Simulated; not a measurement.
TaMo:
```yaml
crystal:
  lattice:
    - [0.00000, 2.63833, 2.63833]
    - [2.63833, 0.00000, 2.63833]
    - [2.63833, 2.63833, 0.00000]
  atoms:
    - { symbol: Ta, position: [0.00000, 0.00000, 0.00000] }
    - { symbol: Mo, position: [0.50000, 0.50000, 0.50000] }
```

Relaxed with PBEsol. Special points in fractions of this cell's reciprocal vectors: Γ (0.000, 0.000, 0.000); X (0.500, 0.000, 0.500); U (0.625, 0.250, 0.625); K (0.375, 0.375, 0.750); L (0.500, 0.500, 0.500); W (0.500, 0.250, 0.750).

Q: List the band energies nearest the Fermi level at these points for the unnamed program at the PBEsol with spin–orbit coupling level (PAW).

A: In eV from the Fermi level; about four levels below and three above (degenerate sets whole), none deeper than 8.9 eV; points with the same levels are listed once.

| k | below | above |
|---|---|---|
| Γ | -3.22 -3.22 -3.22 -3.22 -3.07 -3.07 | 5.11 5.11 5.11 5.11 |
| X | -2.56 -2.56 -1.68 -1.68 | 0.03 0.03 1.01 1.01 |
| U | -1.78 -1.78 -1.66 -1.66 | 0.35 0.35 2.27 2.27 |
| L | -0.74 -0.74 -0.08 -0.08 | 0.20 0.20 0.63 0.63 |
| W | -2.15 -2.15 -0.04 -0.04 | 0.55 0.55 1.12 1.12 |

Space group Fm-3m (rock salt). The start of the workflow was typed in or built on a structure type; neither database checked (COD, Materials Project) lists it. Whether it is the stable phase at ambient conditions was not checked. Symmetry was held in the PBEsol relaxation. At this level the phase is mechanically unstable. The run is not spin-polarised. Its formation energy is positive at this level, so the cell may be metastable or incomplete.

Potentials: the earlier of the program's two PAW sets. The files were generated under PBE; for other functionals the program regenerates the frozen cores, and for LDA and PBEsol the local potential too.
